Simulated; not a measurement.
**Two states of GdRh2**

```
Gd Rh
1.0
     0.00000    3.71377    3.71377
     3.71377    0.00000    3.71377
     3.71377    3.71377    0.00000
Gd Rh
2 4
Direct
  0.00000 0.00000 0.00000
  0.25000 0.25000 0.25000
  0.62500 0.62500 0.62500
  0.12500 0.62500 0.62500
  0.62500 0.62500 0.12500
  0.62500 0.12500 0.62500
```

Single point with r2SCAN, with U = 7.6 eV and J = 0.66 eV on Gd f (all-electron-ortho-atomic projectors). Cutoff 500 eV, PAW datasets, 6×6×6 Γ-centred k mesh, methfessel-paxton filling (width 0.0492 eV).

State A: Gd1 down, Gd2 down (collinear spin). State B: Gd1 up, Gd2 down (collinear spin).

Q: Which state is lower, and how do they differ?

A: State A is lower by 10.4 meV an atom at zero smearing.

| state | free energy (meV/atom) | largest moment in a small sphere (μB) | net moment (μB/cell) | gap on mesh (eV) | pressure (GPa) | largest force (eV/Å) |
| --- | --- | --- | --- | --- | --- | --- |
| A | 0.0 | 7.20 | 14.35 | metal | 7.8 | 0.00 |
| B | 10.4 | 7.12 | 0.00 | metal | 7.8 | 0.00 |

Origin: a known structure type with other elements, at an estimated volume, so it need not be a known compound.

Timing: of two timed runs behind this (inputs of 6 atoms), the shorter took 1.7 min of wall time and the longer 3.8 min, on one thread (processor not recorded). The program was a development build.
